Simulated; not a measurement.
## AcAg (CsCl-type structure)

The computed numbers are results of PBEsol, scalar-relativistic (no spin polarisation) in a plane-wave PAW code at 600 eV, 8×8×8 k-mesh, Gaussian smearing of 0.05 eV; PAW files: the program's generated set soft_2.

```cif
data_structure
_symmetry_space_group_name_H-M 'Pm-3m'
_symmetry_Int_Tables_number 221
_cell_length_a 3.8832
_cell_length_b 3.8832
_cell_length_c 3.8832
_cell_angle_alpha 90.000
_cell_angle_beta 90.000
_cell_angle_gamma 90.000
_cell_volume 58.56
loop_
_atom_site_label
_atom_site_type_symbol
_atom_site_symmetry_multiplicity
_atom_site_Wyckoff_symbol
_atom_site_fract_x
_atom_site_fract_y
_atom_site_fract_z
_atom_site_occupancy
Ac1 Ac 1 a 0.00000 0.00000 0.00000 1
Ag1 Ag 1 b 0.50000 0.50000 0.50000 1
```

The structure was built from a prototype; whether the compound forms in it isn't claimed.

The cell above was scaled in volume, its shape and atoms being fixed by the lattice's symmetry. Energies are counted from the cell above.

The cell is relaxed to zero pressure at this level.

| V (Å³/atom) | ΔE (meV/atom) | P (GPa) |
| --- | --- | --- |
| 28.11 | 8.2 | 2.3 |
| 28.69 | ? | ? |
| 29.28 | 0.0 | 0.0 |
| 29.86 | 1.9 | -1.0 |
| 30.45 | 7.3 | -1.9 |

(1) Fill in the withheld row.

(2) What do the points give for the equilibrium volume, the bulk modulus and its pressure derivative (third-order Birch–Murnaghan)?

Answers:

(1) ΔE (meV/atom): 1.9, P (GPa): 1.1.

(2) V0 = 29.27 Å³/atom, B0 = 53 GPa, B0′ isn't fixed: the energies give 4.6, and a fit of the pressures differs by over 0.35.

B0·V0 = 52.9 GPa × 29.27 Å³ = 9.66 eV/atom sets the scale: near the minimum ΔE ≈ ½ B0 V0 x², with x = V/V0 − 1, and a pressure of 0.5 GPa squeezes the volume by about 1 %. At the ends of the curve: x = −4.0 % predicts 7.6 meV/atom and the run gives 8.2; x = +4.0 % predicts 7.8 meV/atom and the run gives 7.3. The curve is steeper than the parabola on the compressed side and flatter on the expanded side: the bulk modulus rises with pressure.

Spin–orbit coupling, which matters for such heavy elements, is left out. The run is a metal.

Cost: 5 of the runs behind this (PBEsol single point; inputs of 2 atoms) needed 3 to 8.6 s of wall time each (median 3.1 s), on 4 threads (processor not recorded). The program was a development build.
